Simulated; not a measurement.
**Computed Hubbard U of LaTl under several protocols (linear response)**

Space group Pm-3m (No. 221). a = 3.936 Å, b = 3.936 Å, c = 3.936 Å, α = 90.00°, β = 90.00°, γ = 90.00°
```tsv
atom	site	symmetry	x	y	z
La	1a	m-3m	0.0000	0.0000	0.0000
Tl	1b	m-3m	0.5000	0.5000	0.5000
```

Plane waves and PAW, scalar-relativistic (no spin–orbit coupling), 6×6×6 k-mesh, space group Pm-3m; spin: none. U acts on the La 4f shell and is computed by perturbation theory on the q mesh given, once or until it repeats.

Problem. What U results, and how much does the protocol matter?

Solution. 
```json
{"functional": "PBE", "mode": "one shot", "start": "U = 0", "q mesh": "2×2×2", "projectors": "all electron orthogonalised atomic", "cutoff (eV)": "420", "U (eV)": "La 4f: 3.51", "occupation in the last response cycle": "0.15", "gap with U": "zero (metallic on this mesh)"}
{"functional": "PBE", "mode": "self-consistent", "start": "U = 0", "q mesh": "2×2×2", "projectors": "all electron orthogonalised atomic", "cutoff (eV)": "420", "U (eV)": "La 4f: 2.63", "occupation in the last response cycle": "0.08", "gap with U": "zero (metallic on this mesh)"}
{"functional": "PBE", "mode": "one shot", "start": "U = 0", "q mesh": "3×3×3", "projectors": "all electron orthogonalised atomic", "cutoff (eV)": "420", "U (eV)": "La 4f: 3.44", "occupation in the last response cycle": "0.15", "gap with U": "zero (metallic on this mesh)"}
{"functional": "LDA", "mode": "self-consistent", "start": "U = 0", "q mesh": "2×2×2", "projectors": "all electron orthogonalised atomic", "cutoff (eV)": "420", "U (eV)": "La 4f: 2.71", "occupation in the last response cycle": "0.08", "gap with U": "zero (metallic on this mesh)"}
{"functional": "PBE", "mode": "one shot", "start": "U = 0", "q mesh": "2×2×2", "projectors": "orthogonalised atomic", "cutoff (eV)": "420", "U (eV)": "La 4f: 3.17", "occupation in the last response cycle": "0.17", "gap with U": "zero (metallic on this mesh)"}
```

U is the difference of the inverse responses of the shell's occupation to a shift of its level, χ0⁻¹ − χ⁻¹. For the run that gives 3.17 eV: 1/(-0.1263) − 1/(-0.09025) = -7.92 + 11.08 = 3.16 eV (rounding, and the run's inverting the responses of all sites together, shift the last digit). χ0 is the response at fixed potentials; the self-consistent χ is smaller in size, because the electrons' repulsion opposes the change. With all else alike, changing the q mesh from 2×2×2 to 3×3×3 moves U by -0.07 eV; changing the projectors from all electron orthogonalised atomic to orthogonalised atomic moves U by -0.34 eV; changing the functional from PBE to LDA moves U by +0.08 eV; changing the mode from one shot to self-consistent moves U by -0.88 eV. The values for La 4f spread over 0.9 eV, so a U holds for its own projectors and protocol alone.

Caveats: U still moves with the q mesh, and no finer one shows it settled; a nearly full, half-full or empty shell responds weakly, so its U is sensitive; a shell that carries U holds about half an electron or less, so its U is sensitive to the projectors and mainly moves empty levels; filled bands differ between k-points; the cell was built on a prototype listed for this compound, which may not be its ambient form.

Timing: 5 timed runs behind this (inputs of 2 atoms) needed 6.5 to 35 s of wall time each (median 10 s), on 4 threads of AMD EPYC 7B13 (Zen 3). Launch command: `dft run input.yaml --threads 4 --pin off --max-ram 6144MiB --backend cpu --events-out ev --progress --plain --runs-dir out`. The hosts were shared, and the program was a development build.
